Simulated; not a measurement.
A starting guess for GaSi2N:

```xyz
4
Lattice="1.6822 0.9712 5.4975 -1.6822 0.9712 5.4975 0.0000 -1.9424 5.4975" Properties=species:S:1:pos:R:3 pbc="T T T"
Ga     0.0000     0.0000     0.0000
N      0.0000     0.0000    14.4309
Si     0.0000     0.0000     8.2463
Si     0.0000     0.0000     6.1841
```

Question: What pressure and largest force component does the unnamed program at the r²SCAN level (PAW) find here?

Answer: 29.5 GPa and 4.58 eV/Å.

Question: Cell and atoms are relaxed under the start's symmetry. What changes?

Answer: The volume grows by 11.5 % and the energy changes by -971 meV/atom; space group R3m. Structure at the end of this first relaxation, on a coarse k-mesh:
```xyz
4
Lattice="1.4295 0.8253 8.4881 -1.4295 0.8253 8.4881 0.0000 -1.6506 8.4881" Properties=species:S:1:pos:R:3 pbc="T T T"
Ga     0.0000     0.0000    -0.3727
N      0.0000     0.0000    21.8180
Si     0.0000     0.0000    12.7530
Si     0.0000     0.0000    10.3635
```

The start of the workflow was typed in or built on a structure type; neither database checked (COD, Materials Project) lists it. Its standing as an ambient phase is unchecked. Symmetry was held in the r²SCAN relaxation; its stability against distortions is not shown here.

Potentials: the earlier of the program's two PAW sets. The files were generated under PBE; for other functionals the program regenerates the frozen cores, and for LDA and PBEsol the local potential too.
